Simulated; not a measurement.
AgI:
```xyz
4
Lattice="4.5604 0.0000 0.0000 -2.2802 3.9494 0.0000 0.0000 0.0000 7.4515" Properties=species:S:1:pos:R:3 pbc="T T T"
Ag     0.0000     2.6329     0.0179
Ag     2.2802     1.3165     3.7436
I      0.0000     2.6329     2.8130
I      2.2802     1.3165     6.5387
```

Relaxed with PBEsol. Special points in fractions of this cell's reciprocal vectors: Γ (0.000, 0.000, 0.000); M (0.500, 0.000, 0.000); K (0.333, 0.333, 0.000); A (0.000, 0.000, 0.500); L (0.500, 0.000, 0.500); H (0.333, 0.333, 0.500).

Question: List the band energies nearest the valence-band maximum at these points for the unnamed program at the PBEsol with spin–orbit coupling level (PAW).

Answer: In eV from the valence-band maximum; about four levels below and three above (degenerate sets whole), none deeper than 8.9 eV; points with the same levels are listed once.

| k | below | above |
|---|---|---|
| Γ | -0.05 -0.05 0.00 0.00 | 1.00 1.00 2.27 2.27 |
| M | -1.35 -1.35 -0.93 -0.93 | 3.00 3.00 3.24 3.24 |
| K | -1.82 -1.82 -1.77 -1.59 -1.59 | 3.93 3.99 3.99 |
| A | -0.41 -0.41 -0.41 -0.41 | 2.33 2.33 2.33 2.33 |
| L | -1.38 -1.38 -1.38 -1.38 | 2.90 2.90 2.90 2.90 |
| H | -1.43 -1.43 -1.37 -1.37 | 3.57 3.57 3.67 3.67 |

Space group P6_3mc (wurtzite). The cell was relaxed with PBEsol under the symmetry of its start. The run is not spin-polarised.

Potentials: the earlier of the program's two PAW sets. The files were generated under PBE; for other functionals the program regenerates the frozen cores, and for LDA and PBEsol the local potential too.
